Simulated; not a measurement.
Pd3S and its competing phases

Level of theory: DFT PBE, scalar-relativistic, plane waves, PAW. All cells share a 420 eV cutoff and Γ-centred k meshes spaced at most about 0.3 Å⁻¹ (about 0.25 or finer for metals, 2π included). No spin polarisation.

Formation energies are uncorrected and refer to the elements' standard structures at the same level.

All energies are static (0 K, no zero-point motion). The reference form of S is held partly by dispersion forces, which this level lacks.

The competitors are the elements and 5 reference phases of this chemical system (from databases or known types: Pd16S7, Pd3S, Pd4S, PdS, PdS2), relaxed at the same level; other known phases may be missing.

The candidate was reached from: Cu3Au (L1_2) type (Pm-3m).

```
Pd S
1.0
     3.94835    0.00000    0.00000
     0.00000    3.94835    0.00000
     0.00000    0.00000    3.94835
Pd S
3 1
Direct
  0.00000 0.50000 0.50000
  0.50000 0.00000 0.50000
  0.50000 0.50000 0.00000
  0.00000 0.00000 0.00000
```

Task: Is it stable, and against what?

Result: Not the lowest form: another structure of the same formula lies lower. Its formation energy is 0.219 eV/atom. The lowest competing phase at this composition is this:

```csv
phase,space group,source,share of atoms,ΔE_f (eV/atom)
Pd3S,Cmcm (No. 63),Materials Project,1.0000,-0.224
```

The candidate lies 0.44 eV/atom above this phase. The candidate matches no cell in the subsets of the Crystallography Open Database and the Materials Project at hand. The margin is far too high for a likely synthesis.
